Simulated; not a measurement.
A plane-wave DFT run (scalar-relativistic PAW potentials unless the input names others): input and command.

```yaml
crystal:
  lattice:
    - [3.9526544284, 0.0, 0.0]
    - [-1.9763272142, 3.4230991474, 0.0]
    - [0.0, 0.0, 6.3287891646]
  atoms:
    - { symbol: Pt, position: [1.0, 1.0, 0.0] }
    - { symbol: Se, position: [0.3333333333, 0.6666666667, 0.2061999888] }
    - { symbol: Se, position: [0.6666666667, 0.3333333333, 0.7938000112] }
    - { symbol: Ca, position: [0.0, 0.0, 0.5] }
basis:
  ecutwfc: 420
kpoints:
  mp_grid: { grid: [12, 12, 6] }
hamiltonian:
  xc: pbe
  dispersion: d3bj
scf:
  occupations: { method: fixed }
  max_iter: 50
output:
  forces: true
  eigenvalues: true
  stress: true
```

```bash
dft run input.yaml --threads 2 --pin off --max-ram 5120MiB --backend cpu --events-out ev --progress --plain --runs-dir out
```

Abridged log:
```
Basis set: ecut = 420 eV, 1725 PW (Γ), exchange–correlation on 54×54×90 points (8 copies of the dense FFT grid, shifted against one another)
Bands: 36, of which v1, the nominal top of the filled ones, is band 30 counted from 1 (29 counted from 0)
Symmetry: 12 space group operations
k-points: 100 of 864
SCF iter   1: F=—  HF=-25282.956975 eV  |F-HF|=—  |Δ(HF+E_count)|=         —  Δρ=8.01e-3  dr2=3.26e-2  ethr=1.77e-3  ⟨swp⟩=4.8  Hψ=12392  notcnv=0  defer=286
SCF iter   2: F=—  HF=-25282.950568 eV  |F-HF|=—  |Δ(HF+E_count)|=   6.41e-3  Δρ=3.50e-3  dr2=4.32e-3  ethr=5.43e-5  ⟨swp⟩=2.0  Hψ=5308  notcnv=0  defer=398
SCF iter   3: F=—  HF=-25282.950130 eV  |F-HF|=—  |Δ(HF+E_count)|=   4.38e-4  Δρ=1.45e-3  dr2=8.24e-4  ethr=7.20e-6  ⟨swp⟩=2.0  Hψ=4640  notcnv=0  defer=398
SCF iter   4: F=—  HF=-25282.950164 eV  |F-HF|=—  |Δ(HF+E_count)|=   3.38e-5  Δρ=2.25e-4  dr2=3.83e-5  ethr=1.37e-6  ⟨swp⟩=2.0  Hψ=4771  notcnv=0  defer=398
SCF iter   5: F=—  HF=-25282.950188 eV  |F-HF|=—  |Δ(HF+E_count)|=   2.36e-5  Δρ=9.34e-5  dr2=5.76e-6  ethr=6.38e-8  ⟨swp⟩=2.0  Hψ=6085  notcnv=0  defer=206
SCF iter   6: F=—  HF=-25282.950192 eV  |F-HF|=—  |Δ(HF+E_count)|=   4.47e-6  Δρ=2.49e-5  dr2=6.01e-7  ethr=9.60e-9  ⟨swp⟩=2.0  Hψ=6066  notcnv=0  defer=210
SCF iter   7: F=-25282.950193 eV  HF=-25282.950193 eV  |F-HF|=2.51e-8  |Δ(HF+E_count)|=   4.57e-7  Δρ=7.66e-6  dr2=7.74e-8  ethr=1.67e-10  ⟨swp⟩=11.1  Hψ=19088  notcnv=0
SCF 1 converged in 7 iterations: F = -25282.950193 eV  dr2 = 7.74e-8
SCF converged after 7 iterations
Free energy (F): -25282.950193 eV
Harris-Foulkes:  -25282.950193 eV  (|F-HF|=2.51e-8)
Internal energy: -25282.950193 eV  (E = F + TS)
E sigma→0 (E₀):  -25282.950193 eV
Fermi energy:    13.239373 eV
  E_disp       = -1.806637  (pairwise vdW)
--- Forces (eV/Å), atoms counted from 1 ---
  atom   1  Pt     0.00000000     0.00000000     0.00000000
  atom   2  Se     0.00000000     0.00000000     0.00166315
  atom   3  Se     0.00000000     0.00000000    -0.00166315
  atom   4  Ca     0.00000000     0.00000000     0.00000000
--- Stress (GPa, compression-positive) ---
        0.382537       0.000000       0.000000
        0.000000       0.382537       0.000000
        0.000000       0.000000       0.266794
  P = ⅓ Tr σ = 0.3440 GPa (3.440 kbar)
```

**Question.** What is wrong with this input?

**Answer.** The fault is fixed occupations on a metal: they fill the same number of bands at every k-point, while the true filling differs from point to point (scf.occupations: {"method": "gaussian", "width": 0.1} → {"method": "fixed"}, the first being the value of the sound run). Setting it back cures it. The log, from which this was withheld above, says: «WARN: a fill by count may have filled part of one level: at k-index 1 the highest filled band, 12.563189 eV, and the lowest empty band, 12.563189 eV, stand 3.553e-15 eV apart, within the solve's uncertainty, 3.162e-4 eV. If they are one level, whatever splits it, however little, can move the result. A smearing (`scf.occupations.method` with a `width`) well over the split that the run's distortions make …» The run converged all the same, with an energy at zero smearing 31.70 meV/atom above the reference's, pressure 0.34 GPa, largest force 0.002 eV/Å, no gap on the mesh, so convergence alone doesn't show that an input is right. A reference run on usual settings, whose relaxation ended at this geometry, converged, and the end of its own relaxation has pressure 0.02 GPa, largest force 0.000 eV/Å, no gap on the mesh.

It took 5.5 s on 2 threads of Intel(R) Xeon(R) Platinum 8488C (Sapphire Rapids), on a shared host, peak memory 0.56 GiB.